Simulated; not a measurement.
# RaTe (NiAs-type structure)

Computed with an electronic-structure code (plane waves, PAW, 600 eV cutoff): PBE, scalar-relativistic, no spin polarisation, Γ-centred 6×6×3 mesh, 0.05 eV Gaussian smearing; PAW files: the program's generated set soft_2.

```cif
data_structure
_symmetry_space_group_name_H-M 'P 1'
_symmetry_Int_Tables_number 1
_cell_length_a 5.0370
_cell_length_b 10.0739
_cell_length_c 8.8116
_cell_angle_alpha 90.000
_cell_angle_beta 90.000
_cell_angle_gamma 120.000
_cell_volume 387.22
loop_
_atom_site_label
_atom_site_type_symbol
_atom_site_fract_x
_atom_site_fract_y
_atom_site_fract_z
_atom_site_occupancy
Ra1 Ra 0.00000 0.00000 0.00000 1
Ra2 Ra 0.00000 0.00000 0.50000 1
Te1 Te 0.33333 0.33333 0.25000 1
Te2 Te 0.66667 0.16667 0.75000 1
Ra3 Ra 0.00000 0.50000 0.00000 1
Ra4 Ra 0.00000 0.50000 0.50000 1
Te3 Te 0.33333 0.83333 0.25000 1
Te4 Te 0.66667 0.66667 0.75000 1
```

This is a trial structure: the heavier alkaline earths' oxides and chalcogenides take the rock-salt structure.

The cell above (space group P6_3/mmc at a tolerance of 0.05 Å) comes from a relaxation within its symmetry on a finer mesh. All atoms were then moved at random (spread 0.10 Å) and the cell was relaxed without symmetry at fixed volume.

Question: Does the structure survive?

Answer: It returns: the energy ends within 0.1 meV/atom of the undisturbed cell and space group P6_3/mmc is found again (tolerance 0.05 Å). The test covers only distortions that fit this cell.

For elements this heavy, spin–orbit coupling would shift levels and gaps; it isn't included here.

Timing: one of the runs behind this, the PBE single point (8 atoms in its input), took 61 s (wall time) on 2 threads of Intel Xeon Platinum 8259CL (Skylake/Cascade Lake). Command: `dft run input.yaml --threads 2 --pin off --max-ram 3072MiB --backend cpu --events-out ev --progress --plain --runs-dir out`. The host was shared with other jobs. The program was a development build.
